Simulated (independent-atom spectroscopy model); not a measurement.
Simulated for a thin foil from relativistic binary-encounter-Bethe cross sections with tabulated yields, Coster-Kronig feeding and branching; no absorption or detector response. Only a fixed set of main lines is modelled (Kα, Kβ; from Sc Lℓ, Lη, Lα, Lβ1-4,6,15, Lγ1-3; from Gd Mα and Mβ, which are rough), and Siegbahn partners within 80 eV are merged at their weighted mean. Lines under 0.5 % are left out. Conditions: 120 keV beam, spectrum up to 20 keV.

**Question.** Every element of the compound shows at least one peak. Which elements are present, and in what ratio?

| energy (keV) | relative intensity |
| --- | --- |
| 0.348 | 10.2 |
| 0.353 | 5.0 |
| 0.396 | 11.2 |
| 0.400 | 5.7 |
| 0.468 | 3.1 |
| 2.253 | 1.5 |
| 2.558 | 39.1 |
| 2.683 | 14.1 |
| 2.755 | 3.2 |
| 2.836 | 2.2 |
| 2.965 | 0.79 |
| 3.181 | 0.54 |
| 4.089 | 100.0 |
| 4.460 | 12.8 |
| 19.150 | 4.4 |
| 19.279 | 8.3 |

In this model the signal per atom, relative to the largest, is 0.931 for the peak at 4.089, 1.00 for the peak at 2.558.

**Answer.** Sc₁₁Ru₄. Assignments: 0.348 Sc Lℓ, 0.353 Sc Lη, 0.396 Sc Lα1,2, 0.400 Sc Lβ1, 0.468 Sc Lβ3,4, 2.253 Ru Lℓ, 2.558 Ru Lα1,2, 2.683 Ru Lβ1, 2.755 Ru Lβ3,4, 2.836 Ru Lβ2,15, 2.965 Ru Lγ1, 3.181 Ru Lγ2,3, 4.089 Sc Kα1,2, 4.460 Sc Kβ1,3, 19.150 Ru Kα2, 19.279 Ru Kα1. Intensity over signal per atom gives Sc 100.0/0.931 ≈ 110, Ru 39.1/1.00 ≈ 39, in the ratio 11 : 4.
